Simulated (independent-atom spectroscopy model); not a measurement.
## K₂AgAuCl₆: electron backscattering and penetration

Material: K₂AgAuCl₆, density 3.651 g/cm³ (from a DFT-relaxed cell). Monte Carlo simulation with 6000 electron tracks, free-atom Dirac elastic cross sections and the Joy-Luo stopping power; no straggling, secondaries or channelling.

Beam tilt 45° from the normal.

| beam (keV) | backscatter coefficient | mean exit energy / beam energy | depth holding 99 % of tracks (nm) | median deposition depth (nm) | radius holding 90 % of exits (nm) |
| --- | --- | --- | --- | --- | --- |
| 7 | 0.43 | 0.74 | 440 | 120 | 260 |
| 10 | 0.44 | 0.74 | 780 | 210 | 450 |
| 15 | 0.44 | 0.75 | 1500 | 410 | 870 |

Run: 0.92 s of CPU time on 1 thread of Intel(R) Xeon(R) Processor @ 2.60GHz (shared host), peak memory 0.87 GiB.
